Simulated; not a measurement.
A starting guess for Nb3Sn:

```xyz
8
Lattice="5.2730 0.0000 0.0000 0.0000 5.2730 0.0000 0.0000 0.0000 5.2730" Properties=species:S:1:pos:R:3 pbc="T T T"
Sn     0.0000     0.0000     0.0000
Sn     2.6365     2.6365     2.6365
Nb     1.3182     0.0000     2.6365
Nb     2.6365     3.9547     0.0000
Nb     3.9547     0.0000     2.6365
Nb     2.6365     1.3182     0.0000
Nb     0.0000     2.6365     3.9547
Nb     0.0000     2.6365     1.3182
```

Problem. What pressure does PBE (plane waves, PAW) find here?

Solution. 4.4 GPa.

Problem. Cell and atoms are relaxed under the start's symmetry. What changes?

Solution. The volume grows by 2.6 % and the energy changes by -6 meV/atom; space group Pm-3n. Structure at the end of this first relaxation, on a coarse k-mesh:
```xyz
8
Lattice="5.3185 0.0000 0.0000 0.0000 5.3185 0.0000 0.0000 0.0000 5.3185" Properties=species:S:1:pos:R:3 pbc="T T T"
Sn     0.0000     0.0000     0.0000
Sn     2.6592     2.6592     2.6592
Nb     1.3296     0.0000     2.6592
Nb     2.6592     3.9888     0.0000
Nb     3.9888     0.0000     2.6592
Nb     2.6592     1.3296     0.0000
Nb     0.0000     2.6592     3.9888
Nb     0.0000     2.6592     1.3296
```

The PBE relaxation kept the symmetry of its start. The run is not spin-polarised. Scalar-relativistic: spin–orbit coupling is off unless named, which matters more the heavier the elements.

Potentials: the later of the program's two PAW sets.
